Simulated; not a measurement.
```cif
data_Ir
_chemical_formula_sum 'Ir1'
_space_group_name_H-M_alt 'Pm-3m'
_space_group_IT_number 221
_space_group_name_Hall '-P 4 2 3'
_cell_length_a 2.57098
_cell_length_b 2.57098
_cell_length_c 2.57098
_cell_angle_alpha 90.000
_cell_angle_beta 90.000
_cell_angle_gamma 90.000
loop_
_atom_site_label
_atom_site_type_symbol
_atom_site_symmetry_multiplicity
_atom_site_Wyckoff_symbol
_atom_site_fract_x
_atom_site_fract_y
_atom_site_fract_z
_atom_site_occupancy
Ir1 Ir 1 a 0.00000 0.00000 0.00000 1
```

Q: Compute the powder pattern for Cu Kα radiation (λ = 1.54184 Å).

A: Simulated powder pattern, Cu Kα, λ = 1.54184 Å (kinematic, ideal powder, no thermal factors, no anomalous dispersion; the 30 strongest lines at most, above 1 %, up to 2θ = 90°):

```
2θ (°)  I/Imax (%)    hkl
------  ----------  -----
34.90          100  (100)
50.18           73  (110)
62.58           26  (111)
73.70           12  (200)
84.21           35  (210)
```

Relaxed structure: PBE, not spin-polarised, no dispersion term. This is a model phase: the elements were set into a structure type, and it need not exist. (spglib and pymatgen; tolerance 0.01 Å.)
